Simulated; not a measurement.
A run. Input:

Input:
```yaml
crystal:
  lattice:
    - [6.9852022429, 0.0, 0.0]
    - [0.0, 3.5285661409, 0.0]
    - [0.0, 0.0, 8.3119488665]
  atoms:
    - { symbol: Hf, position: [0.0491843051, 0.25, 0.6667690394] }
    - { symbol: Hf, position: [0.9508156949, 0.75, 0.3332309606] }
    - { symbol: Hf, position: [0.4508156949, 0.75, 0.1667690394] }
    - { symbol: Hf, position: [0.5491843051, 0.25, 0.8332309606] }
    - { symbol: Ge, position: [0.2514814057, 0.25, 0.3616301517] }
    - { symbol: Ge, position: [0.7485185943, 0.75, 0.6383698483] }
    - { symbol: Ge, position: [0.2485185943, 0.75, 0.8616301517] }
    - { symbol: Ge, position: [0.7514814057, 0.25, 0.1383698483] }
    - { symbol: Mo, position: [0.1311809918, 0.25, 0.0618568011] }
    - { symbol: Mo, position: [0.8688190082, 0.75, 0.9381431989] }
    - { symbol: Mo, position: [0.3688190082, 0.75, 0.5618568011] }
    - { symbol: Mo, position: [0.6311809918, 0.25, 0.4381431989] }
kpoints:
  mp_grid: { grid: [6, 12, 5] }
hamiltonian:
  xc: r2scan
  pseudopotentials: { kind: paw }
scf:
  occupations: { method: gaussian, width: 0.05 }
relax:
  f_tol: 0.01
  max_steps: 60
  cell: { stress_tol: 0.015 }
output: { eigenvalues: true }
```

Output (shortened):

```
Pseudopotential: Hf, paw, valence charge 26
Pseudopotential: Ge, paw, valence charge 14
Pseudopotential: Mo, paw, valence charge 14
Functional definition: r2SCAN
Crystal: 12 atoms, lattice volume = 204.871 Å³
Basis set: ecut = 500 eV, 5223 PW (Γ), exchange–correlation on 216×108×256 points (64 copies of the dense FFT grid, shifted against one another)
Bands: 130, of which v1, the nominal top of the filled ones, is band 108 counted from 1 (107 counted from 0)
Symmetry: 8 space group operations
Space group: Pnma (ITA 62), of the structure as read, at distance tolerance 5.9e-5 Å
k-points: 84 of 360
SCF 1 converged in 9 iterations: F = -100021.387113 eV  dr2 = 8.66e-8
relax step   1: F+E_penalty+E_count = -100021.38711315 eV  Δ(F+E_penalty+E_count) = +0.000e0 eV  max|allowed force component| = 2.456e-2 eV/Å  Δτ_max = 0.0000 Å  P = +0.004 GPa  Ω = 204.871 Å³  (9 SCF iters, dr2 threshold 1.00e-7 eV, accepted)
Crystal: 12 atoms, lattice volume = 204.929 Å³
Basis set: ecut = 500 eV, 5227 PW (Γ), exchange–correlation on 216×108×256 points (64 copies of the dense FFT grid, shifted against one another)
the search or the solves at the SCF's close seem to have found levels that the self-consistency loop had missed (the run counts 1) …
SCF 2 converged in 8 iterations: F = -100021.384042 eV  dr2 = 9.29e-8
relax step   2: F+E_penalty+E_count = -100021.38404209 eV  Δ(F+E_penalty+E_count) = +3.071e-3 eV  max|allowed force component| = 6.122e-2 eV/Å  Δτ_max = 0.0132 Å  P = +0.052 GPa  Ω = 204.929 Å³  energy of the carried Pulay correction = -1.952e-5 eV  (8 SCF …
Crystal: 12 atoms, lattice volume = 204.912 Å³
Basis set: ecut = 500 eV, 5219 PW (Γ), exchange–correlation on 216×108×256 points (64 copies of the dense FFT grid, shifted against one another)
SCF 3 converged in 12 iterations: F = -100021.388455 eV  dr2 = 4.50e-12
relax step   3: F+E_penalty+E_count = -100021.38845528 eV  Δ(F+E_penalty+E_count) = -1.342e-3 eV  max|allowed force component| = 1.411e-2 eV/Å  Δτ_max = 0.0030 Å  P = -0.005 GPa  Ω = 204.912 Å³  energy of the carried Pulay correction = -1.367e-5 eV  (12 SCF iters, accepted)
Crystal: 12 atoms, lattice volume = 204.931 Å³
SCF 4 converged in 8 iterations: F = -100021.388502 eV  dr2 = 1.03e-9
relax step   4: F+E_penalty+E_count = -100021.38850204 eV  Δ(F+E_penalty+E_count) = -4.676e-5 eV  max|allowed force component| = 7.196e-3 eV/Å  Δτ_max = 0.0014 Å  P = -0.013 GPa  Ω = 204.931 Å³  energy of the carried Pulay correction = -2.016e-5 eV  (8 SCF …
Crystal: 12 atoms, lattice volume = 204.903 Å³
SCF 5 converged in 7 iterations: F = -100021.388530 eV  dr2 = 2.50e-9
relax step   5: F+E_penalty+E_count = -100021.38853048 eV  Δ(F+E_penalty+E_count) = -2.845e-5 eV  max|allowed force component| = 1.797e-3 eV/Å  Δτ_max = 0.0010 Å  P = +0.010 GPa  Ω = 204.903 Å³  energy of the carried Pulay correction = -1.086e-5 eV  (7 SCF …
Crystal: 12 atoms, lattice volume = 204.914 Å³
SCF 6 converged in 5 iterations: F = -100021.388528 eV  dr2 = 7.66e-10
relax step   6: F+E_penalty+E_count = -100021.38852801 eV  Δ(F+E_penalty+E_count) = +2.469e-6 eV  max|allowed force component| = 3.487e-4 eV/Å  Δτ_max = 0.0001 Å  P = +0.000 GPa  Ω = 204.914 Å³  energy of the carried Pulay correction = -1.451e-5 eV  (5 SCF …
Crystal: 12 atoms, lattice volume = 204.914 Å³
SCF 7 converged in 6 iterations: F = -100021.388564 eV  dr2 = 6.20e-12
relax step   7: F+E_penalty+E_count = -100021.38856385 eV  Δ(F+E_penalty+E_count) = -3.584e-5 eV  max|allowed force component| = 3.532e-4 eV/Å  Δτ_max = 0.0000 Å  P = +0.000 GPa  Ω = 204.914 Å³  stress off target by 3.43e-3 GPa  SCF on the basis re-selected …
SCF converged after 6 iterations
Stability not checked: this state was not tested for a lower state beside it, because too few of the mixer's solves of this state at the end of the SCF gave a …
Free energy (F): -100021.388564 eV
Harris-Foulkes:  -100021.388564 eV  (|F-HF|=0.00e0)
Internal energy: -100021.382974 eV  (E = F + TS)
E sigma→0 (E₀):  -100021.385769 eV
Entropy (-TS):   -0.005590 eV (-0.466 meV/atom)
Fermi energy:    19.481097 eV
--- Per-component energies (eV) ---
  E_band       = -373.235643
  E_kinetic    = 3908.868430
  E_local      = -31536.780602  (includes V_loc(G=0)·N_el)
  E_nonlocal   = -2740.336413
  E_hartree    = 14264.066555
  E_xc         = -2130.457913
  E_vxc        = -2479.565768  (∫ρ·V_xc dr)
  E_paw        = -48814.460959  (= ΣΔE_a)
  E_vpaw       = 3805.074248  (= ΣTr[D̂ρ^β])
  E_aug_tail   = 0.000065  (compensation charges beyond the density's cutoff)
  E_vtau       = 141.371302  (kinetic-family band-sum trace: ∫τ·v_τ [+ j·A + Jᵃ·Aᵃ] dr)
  E_ewald      = -32968.340347
  E_core_change = -3.941790  (= ΣΔE_core)
  E_smearing   = -0.005590  (= −TS)
  E_closure    = 0.000000  (closes the sum)
  Σ components = -100021.388564   (vs F -100021.388564, Δ=0.00e0)
--- Forces (eV/Å), atoms counted from 1 ---
  atom   1  Hf     0.00035319     0.00000000    -0.00003369
  atom   2  Hf    -0.00035319     0.00000000     0.00003369
  atom   3  Hf    -0.00035319     0.00000000    -0.00003369
  atom   4  Hf     0.00035319     0.00000000     0.00003369
  atom   5  Ge     0.00024700     0.00000000     0.00000749
  atom   6  Ge    -0.00024700     0.00000000    -0.00000749
  atom   7  Ge    -0.00024700     0.00000000     0.00000749
  atom   8  Ge     0.00024700     0.00000000    -0.00000749
  atom   9  Mo    -0.00026956     0.00000000     0.00023099
  atom  10  Mo     0.00026956     0.00000000    -0.00023099
  atom  11  Mo     0.00026956     0.00000000     0.00023099
  atom  12  Mo    -0.00026956     0.00000000    -0.00023099
  max |Σ_I F_I| component: 1.23e-17 eV/Å
--- Stress (GPa, compression-positive) ---
       -0.003010       0.000000       0.000000
        0.000000       0.003427       0.000000
        0.000000       0.000000      -0.000277
  P = ⅓ Tr σ = 0.0000 GPa (0.000 kbar)
--- Band table (eV; the first three rows and the last of 84) ---
  k-point 0: bands = ["-44.4991", "-44.4952", "-44.4884", "-44.4854", "-43.5791", "-43.5775", "-43.4629", "-43.4619", "-17.1282", "-17.1249", "-17.0685", "-17.0665", "-17.0095", "-16.9987", "-16.8779", "-16.8766", "-16.7332", "-16.7301", "-16.6098", …
  k-point 1: bands = ["-44.4988", "-44.4956", "-44.4881", "-44.4856", "-43.5789", "-43.5777", "-43.4628", "-43.4620", "-17.1279", "-17.1252", "-17.0683", "-17.0667", "-17.0085", "-16.9998", "-16.8778", "-16.8768", "-16.7329", "-16.7304", "-16.6093", …
  k-point 2: bands = ["-44.4979", "-44.4967", "-44.4872", "-44.4863", "-43.5786", "-43.5781", "-43.4626", "-43.4623", "-17.1270", "-17.1260", "-17.0678", "-17.0672", "-17.0059", "-17.0025", "-16.8775", "-16.8771", "-16.7321", "-16.7312", "-16.6079", …
  k-point 83: bands = ["-44.4863", "-44.4863", "-44.4863", "-44.4863", "-43.5162", "-43.5162", "-43.5162", "-43.5162", "-17.2002", "-17.2002", "-17.2002", "-17.2002", "-16.9311", "-16.9311", "-16.9311", "-16.9311", "-16.6495", "-16.6495", "-16.6495", …
--- Relaxed structure (6 steps of the walk, 5 accepted, 1 SCFs on fresh bases) ---
  F+E_penalty+E_count = -100021.38856385 eV   max|allowed force component| = 3.532e-4 eV/Å   (the final SCF, on the basis selected at the relaxed cell)
  cell:  # Å, volume = 204.9142 Å³
    - [6.967978934215036, 0.0, 1.1829519294298665e-18]
    - [0.0, 3.5401087180486472, 0.0]
    - [1.4076379762579952e-18, 0.0, 8.307085763027775]
  atoms:
    - { symbol: Hf, position: [0.04928442299115601, 0.25, 0.6670446827097054] }
    - { symbol: Hf, position: [0.9507155770088438, 0.7500000000000001, 0.33295531729029443] }
    - { symbol: Hf, position: [0.45071557700884407, 0.7500000000000001, 0.16704468270970554] }
    - { symbol: Hf, position: [0.5492844229911561, 0.25, 0.8329553172902943] }
    - { symbol: Ge, position: [0.2512610024727319, 0.25, 0.36168649593192287] }
    - { symbol: Ge, position: [0.7487389975272682, 0.7500000000000001, 0.638313504068077] }
    - { symbol: Ge, position: [0.24873899752726808, 0.7500000000000001, 0.8616864959319227] }
    - { symbol: Ge, position: [0.7512610024727319, 0.25, 0.1383135040680771] }
    - { symbol: Mo, position: [0.1315325947934457, 0.25, 0.061675520099904645] }
    - { symbol: Mo, position: [0.8684674052065544, 0.7500000000000001, 0.9383244799000949] }
    - { symbol: Mo, position: [0.3684674052065544, 0.7500000000000001, 0.5616755200999047] }
    - { symbol: Mo, position: [0.6315325947934456, 0.25, 0.4383244799000953] }
```

Cost: roughly 26 core-minutes on shared cores.

The workflow started from a Materials Project entry (that database holds measured and hypothetical structures alike); the Crystallography Open Database copy checked does not list it. Whether it is the stable phase at ambient conditions was not checked. The cell was relaxed with r²SCAN under the symmetry of its start; its stability against distortions is not shown here. The run is not spin-polarised. Spin–orbit coupling is left out wherever it is not named.

Potentials: the later of the program's two PAW sets.

The program is a plane-wave DFT code.
